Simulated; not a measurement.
## Relaxation of MgSb₂

All numbers below come from DFT PBE, scalar-relativistic, plane waves, PAW. Run with 420 eV cutoff, 14×14×14 k-mesh, Gaussian smearing of 0.10 eV, no spin polarisation.

What was changed in SrN2: N → Sb, Sr → Mg on all its sites, cell and atoms relaxed.

Input:

```yaml
crystal:
  lattice:
    - [-1.9963851841, 1.9963851841, 4.7799702542]
    - [1.9963851841, -1.9963851841, 4.7799702542]
    - [1.9963851841, 1.9963851841, -4.7799702542]
  atoms:
    - { symbol: Mg, position: [0.0, 0.0, 0.0] }
    - { symbol: Sb, position: [0.3382480676, 0.3382480676, 0.0] }
    - { symbol: Sb, position: [0.6617519324, 0.6617519324, 0.0] }
basis:
  ecutwfc: 420
kpoints:
  mp_grid: { grid: [14, 14, 14] }
hamiltonian:
  xc: pbe
scf:
  occupations: { method: gaussian, width: 0.1 }
output:
  forces: true
  stress: true
  eigenvalues: true
relax:
  adjacent_minimum: "off"
  f_tol: 0.01
  max_steps: 60
  cell: { stress_tol: 0.1 }
```

F is the free energy. Steps run on the plane waves of an earlier cell, but the last one, and at times one on the way, on a freshly chosen basis, so a repeated geometry can differ a little in energy.

Steps:

| step | F − F(1) (eV) | largest force component (eV/Å) | V (Å³/atom) | P (GPa) |
| --- | --- | --- | --- | --- |
| 1 | 0.0000 | 0.012 | 25.401 | 0.24 |
| 2 | -0.0073 | 0.024 | 25.501 | -0.16 |
| 3 | -0.0125 | 0.004 | 25.099 | 0.46 |
| 4 | -0.0138 | 0.001 | 25.292 | 0.01 |
| 5 | -0.0137 | 0.001 | 25.292 | 0.01 |

Relaxed structure:

```cif
data_structure
_symmetry_space_group_name_H-M 'P 1'
_symmetry_Int_Tables_number 1
_cell_length_a 5.6902
_cell_length_b 5.6902
_cell_length_c 5.6902
_cell_angle_alpha 139.862
_cell_angle_beta 139.862
_cell_angle_gamma 58.063
_cell_volume 75.87
loop_
_atom_site_label
_atom_site_type_symbol
_atom_site_fract_x
_atom_site_fract_y
_atom_site_fract_z
_atom_site_occupancy
Mg1 Mg 0.00000 0.00000 0.00000 1
Sb1 Sb 0.34126 0.34126 0.00000 1
Sb2 Sb 0.65874 0.65874 0.00000 1
```

Symmetry: I4/mmm, No. 139, tetragonal system. Conventional cell: a = 3.905 Å, b = 3.905 Å, c = 9.950 Å, α = 90.00°, β = 90.00°, γ = 90.00°. Around Mg (site symmetry 4/mmm) lie 10 Sb at 3.18 to 3.40 Å. Around Sb (site symmetry 4mm) lie 5 Sb at 3.16 to 3.31 Å and 5 Mg at 3.18 to 3.40 Å.

The run converged. The run took about 2.5 core-minutes.